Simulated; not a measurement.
An input:

Input:
```yaml
crystal:
  lattice:
    - [5.4829772018, 0.0, 0.0]
    - [0.0, 5.5710686882, 0.0]
    - [0.0, 0.0, 7.8913500721]
  atoms:
    - { symbol: Pd, position: [0.5, 0.0, 0.5] }
    - { symbol: Pd, position: [0.0, 0.0, 0.0] }
    - { symbol: Pd, position: [0.0, 0.5, 0.5] }
    - { symbol: Pd, position: [0.5, 0.5, 0.0] }
    - { symbol: S, position: [0.6047594431, 0.1105479064, 0.0786753642] }
    - { symbol: S, position: [0.3952405569, 0.8894520936, 0.9213246358] }
    - { symbol: S, position: [0.8952405569, 0.8894520936, 0.5786753642] }
    - { symbol: S, position: [0.1047594431, 0.1105479064, 0.4213246358] }
    - { symbol: S, position: [0.1047594431, 0.3894520936, 0.9213246358] }
    - { symbol: S, position: [0.8952405569, 0.6105479064, 0.0786753642] }
    - { symbol: S, position: [0.3952405569, 0.6105479064, 0.4213246358] }
    - { symbol: S, position: [0.6047594431, 0.3894520936, 0.5786753642] }
kpoints:
  mp_grid: { grid: [5, 5, 4] }
hamiltonian:
  xc: r2scan
  pseudopotentials: { paw: { folder: ./paw }, kind: paw }
scf:
  occupations: { method: gaussian, width: 0.01 }
relax:
  f_tol: 0.01
  max_steps: 60
  cell: { stress_tol: 0.008 }
output: { eigenvalues: true }
```

**Question.** How many symmetry operations and irreducible k-points will the run report?

**Answer.** 8 operations, 27 of 100 k-points.

**Question.** With a cutoff of 500 eV, how many plane waves at Γ?

**Answer.** 6155.

It took about 2.9 core-minutes (a rough figure) on shared server cores.

Space group Pbca. The workflow started from a Materials Project entry (that database holds measured and hypothetical structures alike); the Crystallography Open Database files this formula in space group No. 61, but the cells were not matched. Its standing as an ambient phase is unchecked. The r²SCAN relaxation kept the symmetry of its start; whether a distortion lowers the energy is not shown. No spin polarisation was allowed. A crystal of weakly bound layers computed without a dispersion correction: the cell and the soft elastic constants depend strongly on that.

Potentials: the earlier of the program's two PAW sets. The files were generated under PBE; for other functionals the program regenerates the frozen cores, and for LDA and PBEsol the local potential too.

The program is a plane-wave DFT code.
